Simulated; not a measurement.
Zone-centre modes in Cs2TlInCl6

Level of theory: DFT PBE+D3(BJ), scalar-relativistic, plane waves, PAW. Settings: plane waves to 420 eV, k-mesh 4×4×4 (Γ-centred), Gaussian smearing 0.05 eV. Spin–orbit coupling is left out, which can shift energies with elements as heavy as these. No spin polarisation.

Zero of the scan (relaxed at this level; it needn't be the usual structure):

```
Cs Tl In Cl
1.0
     0.00000    5.54664    5.54664
     5.54664    0.00000    5.54664
     5.54664    5.54664    0.00000
Cs Tl In Cl
2 1 1 6
Direct
  0.75000 0.75000 0.75000
  0.25000 0.25000 0.25000
  0.50000 0.50000 0.50000
  0.00000 0.00000 0.00000
  0.77121 0.22879 0.22879
  0.22879 0.22879 0.77121
  0.22879 0.77121 0.77121
  0.22879 0.77121 0.22879
  0.77121 0.22879 0.77121
  0.77121 0.77121 0.22879
```

Harmonic modes by finite displacements of 0.02 Å, without the LO–TO term.

Task: At this geometry, is the structure stable against these modes?

Result: No: 3 modes are unstable, the strongest at 38i cm⁻¹.

Task: List the wavenumbers in cm⁻¹.

Result: 38i, 38i, 38i, 0, 0, 0, 31, 31, 31, 32, 32, 32, 59, 59, 59, 68, 68, 68, 116, 116, 116, 128, 128, 128, 201, 201, 239, 239, 239, 272.

Cost: 1 run of about 2.3 core-minutes, on Arm Neoverse V1 (shared hosts).